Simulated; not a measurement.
## AcS, relaxed from a CuPt-type start to space group Fm-3m (read at 0.02 Å)

The computed numbers are results of PBEsol, scalar-relativistic (no spin polarisation) in a plane-wave PAW code at 600 eV, Γ-centred 10×10×10 mesh, 0.05 eV Gaussian smearing. The datasets are the program's generated set soft_2.

```
CELL_PARAMETERS angstrom
2.12734 1.22822 3.47002
-2.12734 1.22822 3.47002
0.00000 -2.45644 3.47002
ATOMIC_POSITIONS crystal
Ac 0.50000 0.50000 0.50000
S 0.00000 0.00000 0.00000
```

This is a trial structure made by placing the elements on a prototype's sites, so it needn't be the stable form.

The cell above was scaled in volume, and shape and atoms were relaxed at each volume within its symmetry. Energies are counted from the cell above.

Cell and atoms are those of this level's equilibrium.

| V (Å³/atom) | ΔE (meV/atom) | P from the stress (GPa) |
| --- | --- | --- |
| 26.112 | 12.18 | 3.73 |
| 26.656 | 2.93 | 1.76 |
| 27.200 | 0.00 | 0.00 |
| 27.744 | 2.73 | -1.58 |
| 28.288 | 10.50 | -2.96 |

Task: Do the energies and the pressures agree? Compare −ΔE/ΔV between neighbouring points (1 meV/Å³ = 0.1602 GPa) with the mean of their pressures.

Result: 
```json
{"interval (Å³/atom)": "26.11 to 26.66", "−ΔE/ΔV (GPa)": "2.7", "mean P (GPa)": "2.7"}
{"interval (Å³/atom)": "26.66 to 27.20", "−ΔE/ΔV (GPa)": "0.9", "mean P (GPa)": "0.9"}
{"interval (Å³/atom)": "27.20 to 27.74", "−ΔE/ΔV (GPa)": "-0.8", "mean P (GPa)": "-0.8"}
{"interval (Å³/atom)": "27.74 to 28.29", "−ΔE/ΔV (GPa)": "-2.3", "mean P (GPa)": "-2.3"}
```
They differ by 0.02 GPa at most.

Task: What do the two routes give for V0, B0 and B0′?

Result: A third-order Birch–Murnaghan fit of the energies: V0 = 27.20 Å³/atom, B0 = 83 GPa, B0′ = 4.7. A polynomial of P in ln V, with B = −dP/d ln V at P = 0: V0 = 27.20 Å³/atom, B0 = 83 GPa, B0′ = 4.7.

B0·V0 = 83.1 GPa × 27.20 Å³ = 14.11 eV/atom sets the scale: near the minimum ΔE ≈ ½ B0 V0 x², with x = V/V0 − 1, and a pressure of 0.8 GPa squeezes the volume by about 1 %. At the ends of the curve: x = −4.0 % predicts 11.3 meV/atom and the run gives 12.2; x = +4.0 % predicts 11.3 meV/atom and the run gives 10.5. The curve is steeper than the parabola on the compressed side and flatter on the expanded side: the bulk modulus rises with pressure.

Scalar-relativistic only: spin–orbit splittings of the heavy atoms' levels are missing. The cell is a metal with an odd number of electrons, and spin polarisation wasn't tried.

Wall-clock times with 2 atoms in the input, where recorded: PBEsol fixed-volume relaxation (4 runs), 7.9 to 8.1 s each; PBEsol single point, 11 s. They ran on 4 threads (processor not recorded). The times give a sense of scale, and aren't a controlled comparison. The program was a development build.
